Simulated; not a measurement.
Structure optimisation: arsenic, fcc

Computed with DFT, RPBE, plane waves (420 eV) with PAW, scalar-relativistic. The PAW files were generated under PBE, with cores re-solved for the functional.

k-point mesh 13×13×13, Fermi-Dirac smearing 0.1 eV, no spin polarisation. Cell and atoms relax.

Starting structure:

```yaml
crystal:
  lattice:
    - [0.0, 2.0916114635, 2.0916114635]
    - [2.0916114635, 0.0, 2.0916114635]
    - [2.0916114635, 2.0916114635, 0.0]
  atoms:
    - { symbol: As, position: [0.0, 0.0, 0.0] }
hamiltonian:
  xc: rpbe
  pseudopotentials:
    kind: paw
    paw:
      As: "pseudopotentials/As.paw"
basis:
  ecutwfc: 420
  fft_grid_basis: typed
kpoints:
  mp_grid: { grid: [13, 13, 13], shift: [0, 0, 0] }
magnetization:
  spin_polarized: false
scf:
  occupations: { method: fermi_dirac, width: 0.1 }
relax:
  max_steps: 60
  f_tol: 0.01
  cell: {}
output:
  write_density: true
  write_potential: true
  elf: true
  volumetric_format: npy
```

Problem. What cell does the relaxation end in?

Solution. Fm-3m with a = 4.291 Å; 19.75 Å³ per atom against 18.30 at the start (7.9 %).

Problem. How much energy does the relaxation gain?

Solution. 27.8 meV per atom.

The RPBE relaxation behind this needed 5.3 s on 2 threads of Intel Xeon Platinum 8175M (Skylake/Cascade Lake). The host was shared, so the time is rough. The program was a development build.
